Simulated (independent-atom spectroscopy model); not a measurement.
Simulated survey. Each area is atoms × Dirac-Hartree-Slater cross section × dipole angular factor (unpolarised light) × TPP-2M mean free path, with flat transmission and tabulated elemental binding energies, so there are no chemical shifts. The TPP-2M gap parameter is set to 0, which shortens the paths if the solid is an insulator. Listed are full shells bound by more than 14 eV, with kinetic energy above 150 eV and area above 1 % of the strongest (a doublet is listed only if both partners pass the cuts on binding and kinetic energy, and then whole if its stronger partner passes 1 %); Auger lines and the 2s levels of N, O and F are left out, and shallow levels are bands in real solids. Conditions: photon energy 1486.7 eV, 54.7° between source and analyser; density 4.659 g/cm³.

Q: Every element of the compound shows at least one peak. Which elements are present, and in what ratio?

```csv
binding energy (eV),relative intensity
23.9,9.8
24.9,6.8
63.9,13.7
75.1,19.8
77.3,10.3
83.6,16.0
109.8,4.1
122.5,11.3
137.1,4.6
162.5,25.3
163.6,12.9
230.9,31.9
405.2,58.1
411.9,39.9
484.9,67.5
493.2,46.4
618.4,36.0
652.6,17.3
714.6,36.2
756.5,17.0
772.0,11.4
884.7,10.7
932.7,100.0
952.3,50.3
1096.7,26.5
```

In this model the signal per atom, relative to the largest, is 1.00 for the peak at 484.9, 0.860 for the peak at 405.2, 0.740 for the peak at 932.7, 0.118 for the peak at 230.9.

A: CdCu₂SnS₄. Assignments: 23.9 Sn 4d5/2, 24.9 Sn 4d3/2, 63.9 Cd 4p, 75.1 Cu 3p3/2, 77.3 Cu 3p1/2, 83.6 Sn 4p, 109.8 Cd 4s, 122.5 Cu 3s, 137.1 Sn 4s, 162.5 S 2p3/2, 163.6 S 2p1/2, 230.9 S 2s, 405.2 Cd 3d5/2, 411.9 Cd 3d3/2, 484.9 Sn 3d5/2, 493.2 Sn 3d3/2, 618.4 Cd 3p3/2, 652.6 Cd 3p1/2, 714.6 Sn 3p3/2, 756.5 Sn 3p1/2, 772.0 Cd 3s, 884.7 Sn 3s, 932.7 Cu 2p3/2, 952.3 Cu 2p1/2, 1096.7 Cu 2s. Intensity over signal per atom gives Sn 67.5/1.00 ≈ 68, Cd 58.1/0.860 ≈ 68, Cu 100.0/0.740 ≈ 140, S 31.9/0.118 ≈ 270, in the ratio 1 : 1 : 2 : 4.
